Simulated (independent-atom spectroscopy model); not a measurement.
Calculated: specular X-ray reflectivity by Parratt recursion with Névot-Croce roughness and Henke factors; no beam divergence or background; θ is the grazing angle of incidence, not 2θ. Photon energy 6930.3 eV (λ = 1.7890 Å).

Question: A film of Al lies on SiC (density 3.21 g/cm³, roughness 0.88 nm). What thickness, density and surface roughness give this curve?

```
θ (°)  log₁₀ R
  0.1    -0.01
 0.15    -0.01
  0.2    -0.02
 0.25    -0.04
  0.3    -0.45
 0.35    -1.12
  0.4    -1.40
 0.45    -1.97
  0.5    -2.37
 0.55    -2.30
  0.6    -2.34
 0.65    -2.59
  0.7    -2.96
 0.75    -3.14
  0.8    -3.07
 0.85    -3.09
  0.9    -3.27
 0.95    -3.55
    1    -3.72
 1.05    -3.68
  1.1    -3.67
 1.15    -3.79
  1.2    -4.01
 1.25    -4.18
  1.3    -4.19
 1.35    -4.17
  1.4    -4.25
 1.45    -4.41
  1.5    -4.58
 1.55    -4.64
  1.6    -4.63
 1.65    -4.68
  1.7    -4.80
 1.75    -4.95
  1.8    -5.04
 1.85    -5.06
  1.9    -5.09
 1.95    -5.18
    2    -5.31
 2.05    -5.41
```

Answer: The curve was made with thickness 18.9 nm, density 2.7 g/cm³ and roughness 0.5 nm. In a fit the fringe spacing fixes the thickness, the fringe contrast the density (the film is lighter than the substrate, whose critical angle can dominate), and the decay at high angle the roughness. Three successive clear minima on this grid, from 0.5° to 1°, give λ/(2Δsin θ) ≈ 21 nm without a refraction correction.
